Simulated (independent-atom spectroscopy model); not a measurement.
# Photoelectron survey of Sr₂TiSi₂O₈

Material: Sr₂TiSi₂O₈, density 3.675 g/cm³ (from a DFT-relaxed cell). Simulated without chemical shifts from Dirac-Slater cross sections, dipole angular factors and TPP-2M paths; analyser transmission is flat. The TPP-2M gap parameter is set to 0, which shortens the paths if the solid is an insulator. Listed are full shells bound by more than 14 eV, with kinetic energy above 150 eV and area above 1 % of the strongest (a doublet is listed only if both partners pass the cuts on binding and kinetic energy, and then whole if its stronger partner passes 1 %); Auger lines and the 2s levels of N, O and F are left out, and shallow levels are bands in real solids.

Input settings:

```yaml
task: "xps"
elements: ["Sr", "Ti", "Si", "O"]
counts: [2, 1, 2, 8]
density: 3.675   # g/cm^3
photon_energy: 1253.6   # eV
source_analyser_angle: 90   # deg
valence_electrons: 64
tpp_gap_parameter: 0.0   # eV
```

Conditions: photon energy 1253.6 eV, 90° between source and analyser.

| binding energy (eV) | assignment | relative intensity |
| --- | --- | --- |
| 20.1 | Sr 4p3/2 | 5.6 |
| 21.6 | Sr 4p1/2 | 2.9 |
| 32.6 | Ti 3p | 4.6 |
| 38.9 | Sr 4s | 3.2 |
| 58.7 | Ti 3s | 2.6 |
| 99.2 | Si 2p3/2 | 6.1 |
| 99.8 | Si 2p1/2 | 3.1 |
| 134.2 | Sr 3d5/2 | 33.0 |
| 136.0 | Sr 3d3/2 | 22.7 |
| 149.7 | Si 2s | 10.4 |
| 270.0 | Sr 3p3/2 | 39.8 |
| 280.3 | Sr 3p1/2 | 20.1 |
| 358.7 | Sr 3s | 16.1 |
| 453.8 | Ti 2p3/2 | 21.9 |
| 460.2 | Ti 2p1/2 | 11.2 |
| 532.0 | O 1s | 100.0 |
| 560.9 | Ti 2s | 11.8 |

Problem. How do the shares of the listed intensity compare with the atomic fractions?

Solution. Sr: 45.5 % of the intensity, 15.4 % of the atoms; O: 31.8 % of the intensity, 61.5 % of the atoms; Ti: 16.6 % of the intensity, 7.7 % of the atoms; Si: 6.2 % of the intensity, 15.4 % of the atoms. Subshell cross sections and mean free paths differ from peak to peak.
